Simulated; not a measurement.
Pd:
```xyz
4
Lattice="2.7615 0.0000 0.0000 -1.3807 2.3915 0.0000 0.0000 0.0000 9.1037" Properties=species:S:1:pos:R:3 pbc="T T T"
Pd     0.0000     0.0000     0.0000
Pd     0.0000     0.0000     4.5518
Pd     0.0000     1.5944     2.2759
Pd     1.3807     0.7972     6.8278
```
The run started spin-polarised and ended ferromagnetic.

Relaxed with r²SCAN. Special points in fractions of this cell's reciprocal vectors: Γ (0.000, 0.000, 0.000); M (0.500, 0.000, 0.000); K (0.333, 0.333, 0.000); A (0.000, 0.000, 0.500); L (0.500, 0.000, 0.500); H (0.333, 0.333, 0.500).

**Question.** List the band energies nearest the Fermi level at these points for DFT-r²SCAN with PAW potentials.

**Answer.** In eV from the Fermi level; about four levels below and three above (degenerate sets whole), none deeper than 8.9 eV; … stands for higher levels left out; points with the same levels are listed once.

```csv
k,below,above
Γ ↑,-1.02 -1.02 -0.46 -0.46,1.24 7.19 …
M ↑,-0.28 -0.20 -0.18 -0.17,1.72 2.70 3.83
K ↑,-0.84 -0.76 -0.76 -0.53,6.20 6.20 6.30
A ↑,-0.70 -0.70 -0.70 -0.70,…
L ↑,-0.33 -0.33 -0.19 -0.19,2.59 2.59 4.02 4.02
H ↑,-0.68 -0.68 -0.53 -0.53,6.51 6.51 6.63 6.63
Γ ↓,-0.61 -0.61 -0.01 -0.01,1.18 7.49 …
M ↓,-2.21 -1.92 -1.52 -1.50,0.01 0.15 0.15
K ↓,-0.31 -0.14 -0.14 -0.03,6.35 6.35 6.48
A ↓,-0.26 -0.26 -0.26 -0.26,…
L ↓,-0.87 -0.87 -0.44 -0.44,0.18 0.18 0.36 0.36
H ↓,-1.19 -1.19 -0.17 -0.17,0.05 0.05 6.63 6.63
```

Space group P6_3/mmc (dhcp (α-La type)). The first step of the workflow began from a Materials Project structure, measured or hypothetical; the Crystallography Open Database copy checked does not list it. It is not the phase usual at ambient conditions (space group No. 225). The cell was relaxed with r²SCAN under the symmetry of its start; its stability against distortions is not shown here. Spin order of the final state: ferromagnetic, the only order run, not a proven ground state. Other orbital occupations within this spin state were not tried. Scalar-relativistic: spin–orbit coupling is off unless named, which matters more the heavier the elements.

Potentials: the earlier of the program's two PAW sets. The files were generated under PBE; for other functionals the program regenerates the frozen cores, and for LDA and PBEsol the local potential too.
